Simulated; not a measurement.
# Computed properties of SnPbSe2

SnPbSe$_{2}$:
```xyz
4
Lattice="2.1293 1.2293 6.9620 -2.1293 1.2293 6.9620 0.0000 -2.4587 6.9620" Properties=species:S:1:pos:R:3 pbc="T T T"
Sn     0.0000     0.0000    10.4429
Pb     0.0000     0.0000     0.0000
Se     0.0000     0.0000    15.7225
Se     0.0000     0.0000     5.1634
```

Space group R-3m (No. 166); conventional cell a = b = 4.2585 Å, c = 20.8859 Å, α = β = 90.00°, γ = 120.00°.

Method: plane-wave PAW PBEsol. The cell and atoms are relaxed at this level. Other levels are named where they apply.

Cell and energy:

Volume per atom: 27.33 Å³
Density: 7.35 g/cm³
Formation energy from the elements (no fitted shifts): -0.48 eV/atom

Electronic structure:

Electronic character: no gap, with almost no states at the Fermi level (zero-gap or semimetallic)
Density of states at the Fermi level: 0.00 states/eV per atom (mean over ±0.08 eV)
HSE06 gap on the PBEsol cell: 0.04 eV (a hybrid on a coarse mesh can open a false gap in a semimetal)
Gap with spin–orbit coupling: about 0.33 eV on the mesh and path

Mechanics:

* **Bulk modulus (Birch–Murnaghan fit)**: 54.2 GPa
* **Pressure derivative B′**: 4.3

Phonons:

Highest zone-centre frequency: 141 cm⁻¹
Zone-centre stability: no imaginary mode at Γ

The first step of the workflow began from a Materials Project structure, measured or hypothetical; the Crystallography Open Database copy checked does not list it. With Sn and Pb taken as one species the cell has the higher symmetry Fm-3m, so it may be an ordered model of a mixed-site phase. Whether it is the stable phase at ambient conditions was not checked. Symmetry was held in the PBEsol relaxation. As this level gives no gap, phonon frequencies hold no LO–TO term and depend on the k-mesh and smearing (Fermi–Dirac, 0.1 eV here). The references are the lowest solids computed at this level, not always the standard phases. Scalar-relativistic: spin–orbit coupling is off unless named, which matters more the heavier the elements.

Potentials: the later of the program's two PAW sets.
